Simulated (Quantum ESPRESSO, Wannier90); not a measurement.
BN monolayer, plane waves to Wannier functions

```
BN
1.0
    2.50164     0.00000     0.00000
   -1.25082     2.16648     0.00000
    0.00000     0.00000    14.00000
B N
1 1
Direct
  0.66667   0.33333   0.00000
  0.00000   0.00000   0.00000
```

Materials Project entry mp-7991; symmetrised, unrelaxed at this level. Method: PBEsol plane waves in Quantum ESPRESSO 7.5 (PseudoDojo norm-conserving files, 68 Ry, no spin polarisation, no spin-orbit coupling), Bloch states on a 18×18×1 mesh through Γ, Wannier90 4.0.1. Density: 18×18×1 mesh, cold smearing 0.01 Ry. The layer is cut from the bulk entry, unrelaxed, and repeats every 14.0 Å along c.

The model has 8 functions (hydrogen-like B: s;p; N: s;p), is frozen up to 8.7 eV relative to the valence-band maximum and follows pw.x to 20 meV rms, 138 meV at worst, for states up to 5.7 eV relative to the valence-band maximum; higher states were not compared on the path. Its localisation stopped at the step limit.

How large is the Berry curvature Ω_z (Ω = ∇×A, A = i⟨u|∇u⟩), summed over the model's filled bands (both spins), along the path Γ–M–K–Γ?

It peaks at 5.6 Å² near M, and has the opposite sign at −k.

```json
[
 {"k1": "0.000", "k2": "0.000", "Ω_z (Å²)": "0.34"},
 {"k1": "0.038", "k2": "0.000", "Ω_z (Å²)": "0.01"},
 {"k1": "0.096", "k2": "0.000", "Ω_z (Å²)": "-0.31"},
 {"k1": "0.135", "k2": "0.000", "Ω_z (Å²)": "0.51"},
 {"k1": "0.192", "k2": "0.000", "Ω_z (Å²)": "0.53"},
 {"k1": "0.231", "k2": "0.000", "Ω_z (Å²)": "0.42"},
 {"k1": "0.288", "k2": "0.000", "Ω_z (Å²)": "0.62"},
 {"k1": "0.327", "k2": "0.000", "Ω_z (Å²)": "3.29"},
 {"k1": "0.385", "k2": "0.000", "Ω_z (Å²)": "4.59"},
 {"k1": "0.423", "k2": "0.000", "Ω_z (Å²)": "0.34"},
 {"k1": "0.462", "k2": "0.000", "Ω_z (Å²)": "-0.79"},
 {"k1": "0.489", "k2": "0.022", "Ω_z (Å²)": "0.54"},
 {"k1": "0.467", "k2": "0.067", "Ω_z (Å²)": "-0.80"},
 {"k1": "0.433", "k2": "0.133", "Ω_z (Å²)": "-3.47"},
 {"k1": "0.411", "k2": "0.178", "Ω_z (Å²)": "-0.54"},
 {"k1": "0.378", "k2": "0.244", "Ω_z (Å²)": "-2.49"},
 {"k1": "0.356", "k2": "0.289", "Ω_z (Å²)": "-3.60"},
 {"k1": "0.322", "k2": "0.322", "Ω_z (Å²)": "-5.02"},
 {"k1": "0.300", "k2": "0.300", "Ω_z (Å²)": "-3.13"},
 {"k1": "0.267", "k2": "0.267", "Ω_z (Å²)": "0.49"},
 {"k1": "0.244", "k2": "0.244", "Ω_z (Å²)": "-1.88"},
 {"k1": "0.222", "k2": "0.222", "Ω_z (Å²)": "-1.13"},
 {"k1": "0.189", "k2": "0.189", "Ω_z (Å²)": "-0.91"},
 {"k1": "0.167", "k2": "0.167", "Ω_z (Å²)": "-1.85"},
 {"k1": "0.133", "k2": "0.133", "Ω_z (Å²)": "0.21"},
 {"k1": "0.111", "k2": "0.111", "Ω_z (Å²)": "0.19"},
 {"k1": "0.078", "k2": "0.078", "Ω_z (Å²)": "-0.03"},
 {"k1": "0.056", "k2": "0.056", "Ω_z (Å²)": "-0.17"},
 {"k1": "0.022", "k2": "0.022", "Ω_z (Å²)": "0.35"},
 {"k1": "0.000", "k2": "0.000", "Ω_z (Å²)": "0.34"}
]
```
